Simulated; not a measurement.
With plane-wave PAW PBE, MgO in the tetragonal phase (P4_2/mnm; Mg on 4g, O on 4f) relaxes to a = 5.566 Å, c = 3.293 Å. Against the elements it lies at -2580 meV/atom, with no fitted shifts.

The Kohn–Sham gap is 3.38 eV (smallest direct gap 3.39 eV). The valence maximum lies on the M–Γ line, 84 % of the way from M and the conduction minimum at Γ. The electron mass is 0.35 mₑ (isotropic).

The bulk modulus is 103 GPa.

The start of the workflow was typed in or built on a structure type; neither database checked (COD, Materials Project) lists it. It is not the phase usual at ambient conditions (space group No. 225). The PBE relaxation kept the symmetry of its start; its stability against distortions is not shown here. The references are the lowest solids computed at this level, not always the standard phases (solids in place of the gases).

Potentials: the earlier of the program's two PAW sets.
